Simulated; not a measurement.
## Ta2CF2 as a free-standing sheet: computed properties

Ta₂CF₂:
```yaml
crystal:
  lattice:
    - [3.20698, 0.00000, 0.00000]
    - [-1.60349, 2.77733, 0.00000]
    - [0.00000, 0.00000, 36.00000]
  atoms:
    - { symbol: F, position: [0.33333, 0.66667, 0.43087] }
    - { symbol: Ta, position: [0.66667, 0.33333, 0.46978] }
    - { symbol: C, position: [0.00000, 0.00000, 0.50000] }
    - { symbol: Ta, position: [0.33333, 0.66667, 0.53022] }
    - { symbol: F, position: [0.66667, 0.33333, 0.56913] }
```
Free-standing layer in the xy plane with vacuum along z and no interaction between images.

Method: DFT-PBE with PAW potentials. Lattice and atoms are relaxed at this level; other levels are named.

**Structure**

```json
{
  "In-plane lattice": "a = 3.207 Å",
  "distance_between_the_outermost_nuclei": "4.98 Å"
}
```

**Electronic structure**

```json
{
 "electronic_character": "metallic",
 "work_function": "3.86 eV",
 "Gap with spin–orbit coupling": "none"
}
```

**Phonons**

```json
{
 "highest_zone_centre_frequency": "761 cm^-1",
 "Dynamical stability at Γ": "no clearly imaginary mode"
}
```

Space group P-3m1 (M2XT2 MXene (fcc sites)-type). The layer was typed in or built on a layer type; whether it exists free-standing was not checked. Symmetry was held in the PBE relaxation. No spin polarisation was allowed. As this level gives no gap, phonon frequencies hold no LO–TO term and depend on the k-mesh and smearing (Fermi–Dirac, 0.1 eV here). Spin–orbit coupling is left out wherever it is not named.

Potentials: the later of the program's two PAW sets.
